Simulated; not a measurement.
## Stability checks on a candidate for HfCoSi

It was relaxed at this level from a Materials Project cell.

All numbers below come from an electronic-structure code, DFT PBE, scalar-relativistic, plane waves, PAW. Plane waves to 420 eV, a 6×10×6 mesh through Γ for the 12-atom cell and 0.10 eV Gaussian smearing; no spin polarisation.

```yaml
crystal:
  lattice:
    - [6.39559, 0.00000, 0.00000]
    - [0.00000, 3.83066, 0.00000]
    - [0.00000, 0.00000, 7.09912]
  atoms:
    - { symbol: Hf, position: [0.50878, 0.25000, 0.69263] }
    - { symbol: Hf, position: [0.00878, 0.25000, 0.80737] }
    - { symbol: Hf, position: [0.49122, 0.75000, 0.30737] }
    - { symbol: Hf, position: [0.99122, 0.75000, 0.19263] }
    - { symbol: Co, position: [0.64558, 0.25000, 0.06834] }
    - { symbol: Co, position: [0.14558, 0.25000, 0.43166] }
    - { symbol: Co, position: [0.35442, 0.75000, 0.93166] }
    - { symbol: Co, position: [0.85442, 0.75000, 0.56834] }
    - { symbol: Si, position: [0.78099, 0.25000, 0.39327] }
    - { symbol: Si, position: [0.28099, 0.25000, 0.10673] }
    - { symbol: Si, position: [0.21901, 0.75000, 0.60673] }
    - { symbol: Si, position: [0.71901, 0.75000, 0.89327] }
```

Formation energies are uncorrected and refer to the elements' standard structures at the same level.

Problem. These tests were run: energy against the elements; random kick, then relaxation without symmetry; phonons on a 1×2×1 q mesh. What do they show?

Solution.

```csv
test,result
energy against the elements,−0.85 eV/atom
"random kick, then relaxation without symmetry",returns
phonons on a 1×2×1 q mesh,no imaginary mode on the mesh
```

It fails none of these tests. Competing phases weren't compared here.

These runs have no spin–orbit coupling, which can matter for Hf. Trial moments died out on the coarse mesh, so the last step has no spin; another magnetic start might hold. The kick test ran on a coarse mesh. The run for the phonons used a 6×10×6 k mesh and Fermi–Dirac smearing of 0.15 eV.

Wall time of the runs, where recorded: PBE single point (12 atoms), 29 s; PBE cell relaxation (12 atoms), 2.6 min; PBE phonon run, 31 min. They ran on 4 threads of Intel Xeon Platinum 8488C (Sapphire Rapids). Launch command: `dft run input.yaml --threads 4 --pin off --max-ram 8192MiB --backend cpu --events-out ev --progress --plain --runs-dir out`. This isn't a like-for-like benchmark. The hosts were shared with other jobs. The program was a development build.
